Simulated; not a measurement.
Structure search for MgRh

Computed with DFT PBE, scalar-relativistic, plane waves, PAW. Settings: cutoff 420 eV, Γ-centred meshes spaced at most about 0.3 Å⁻¹, and about 0.25 Å⁻¹ or finer for metals (2π included), Gaussian smearing. Cells run with spin keep no moment; the others have no spin polarisation.

Formation energies are uncorrected and refer to the elements' standard structures at the same level.

These are static total energies at zero pressure. The comparison covers the computed candidates alone.

Invented guesses and database cells were relaxed alike, and ends that match in structure were merged. ΔE counts from the first row. Coordination counts all near atoms (those within 1.25 times the shortest distance at each site; a plus sign parts nearer from farther groups). The ends were matched against large subsets of the Crystallography Open Database and the Materials Project, so a missing match doesn't prove that a structure is unreported.

```csv
#,reached from,type and space group,atoms,Å³/atom,coordination,ΔE (meV/atom),gap on mesh (eV),in databases
1,a cell as deposited in COD,"caesium chloride, Pm-3m (No. 221)",2,15.2,"Mg 8+6, Rh 8+6",0,0.00,COD
2,random cell,P-6m2 (No. 187),2,15.5,"Mg 12, Rh 12",129,0.00,no match
3,nickel arsenide type (P6_3/mmc),P6_3/mmc (No. 194),4,15.6,"Mg 12, Rh 12",143,0.00,no match
4,FeSi (B20) type (P2_13),"FeSi (B20), P2_13 (No. 198)",8,15.8,"Mg 7+6, Rh 7+6",177,0.00,no match
5,rock salt type (Fm-3m),"rock salt, Fm-3m (No. 225)",2,17.2,"Mg 6, Rh 6",578,0.00,no match
```

The lowest: Space group Pm-3m (No. 221), cubic, a = 3.122 Å. Mg is surrounded by 8 Rh at 2.70 Å and 6 Mg at 3.12 Å; Rh has 8 Mg at 2.70 Å and 6 Rh at 3.12 Å. Its energy over the elements is −0.44 eV/atom. It is a structure that the Crystallography Open Database (COD) lists.

Space group Pm-3m (No. 221). a = 3.122 Å, b = 3.122 Å, c = 3.122 Å, α = 90.00°, β = 90.00°, γ = 90.00°
```tsv
atom	site	symmetry	x	y	z
Mg	1a	m-3m	0.0000	0.0000	0.0000
Rh	1b	m-3m	0.5000	0.5000	0.5000
```

The second: Space group P-6m2 (No. 187), hexagonal, a = 2.928 Å, c = 4.185 Å. Mg has 6 Rh at 2.69 Å and 6 Mg at 2.93 Å; around Rh lie 6 Mg at 2.69 Å and 6 Rh at 2.93 Å. Counting all near atoms, the first has Mg 8+6, Rh 8+6 and the second has Mg 12, Rh 12. Cells relaxed within their symmetry can be saddle points.

```cif
data_structure
_symmetry_space_group_name_H-M 'P 1'
_symmetry_Int_Tables_number 1
_cell_length_a 2.9285
_cell_length_b 2.9285
_cell_length_c 4.1847
_cell_angle_alpha 90.000
_cell_angle_beta 90.000
_cell_angle_gamma 120.000
_cell_volume 31.08
loop_
_atom_site_label
_atom_site_type_symbol
_atom_site_fract_x
_atom_site_fract_y
_atom_site_fract_z
_atom_site_occupancy
Mg1 Mg 0.66667 0.33333 0.00000 1
Rh1 Rh 0.00000 0.00000 0.50000 1
```

Some candidate types were left out of the draw beforehand, so a known form may be missing.
